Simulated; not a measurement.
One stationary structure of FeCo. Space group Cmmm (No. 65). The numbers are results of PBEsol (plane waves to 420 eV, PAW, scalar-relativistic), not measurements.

```xyz
2
Lattice="1.3912 -1.9910 0.0000 1.3912 1.9910 0.0000 0.0000 0.0000 3.9424" Properties=species:S:1:pos:R:3 pbc="T T T"
Fe     0.0000     0.0000     1.9712
Co     1.3912     0.0000     0.0000
```

For FeCo, the volume per atom comes out as 10.92 Å³ and the band gap is zero (metallic). The density of states at the Fermi level is about 0.90 states/eV/atom (0.05 eV Fermi–Dirac broadening, 20×20×12 k-mesh). The magnetic moment is net 2.15 μB/atom, ferromagnetic and the shortest distances is Co–Fe 2.41 Å; Fe–Fe 2.43 Å; Co–Co 2.43 Å. The k-mesh comes out as 20×20×12.

Spin state reached: ferromagnetic (net 2.15 μB/atom), from parallel starting moments; other spin orders were not run from this start.

The run could not lose the symmetry of its start.

The first start was generated by placing the elements on the sites of a structure type. Materials Project lists a structure of FeCo in the same space group, Cmmm (No. 65); the sites were not compared with it, nor with measured phases. Known forms of FeCo include space group No. 221.
